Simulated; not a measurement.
TiSe2:
```yaml
crystal:
  lattice:
    - [3.48229, 0.00000, 0.00000]
    - [-1.74115, 3.01575, 0.00000]
    - [0.00000, 0.00000, 5.86418]
  atoms:
    - { symbol: Ti, position: [0.00000, 0.00000, 0.00000] }
    - { symbol: Se, position: [0.33333, 0.66667, 0.26480] }
    - { symbol: Se, position: [0.66667, 0.33333, 0.73520] }
```

This is the PBE+D3(BJ)-relaxed structure.

**Question.** All from the unnamed program at the PBE+D3(BJ) level (PAW), unless another level is named. Give the electronic character.

**Answer.** metallic (no gap).

**Question.** Predict the formation energy from the elements (no fitted shifts).

**Answer.** -1.12 eV/atom.

**Question.** Give the gap with spin–orbit coupling.

**Answer.** none (metallic).

Space group P-3m1 (CdI2 type). The cell was relaxed with PBE+D3(BJ) under the symmetry of its start. No spin polarisation was allowed. The references are the lowest solids computed at this level, not always the standard phases. Spin–orbit coupling is left out wherever it is not named.

Potentials: the later of the program's two PAW sets.
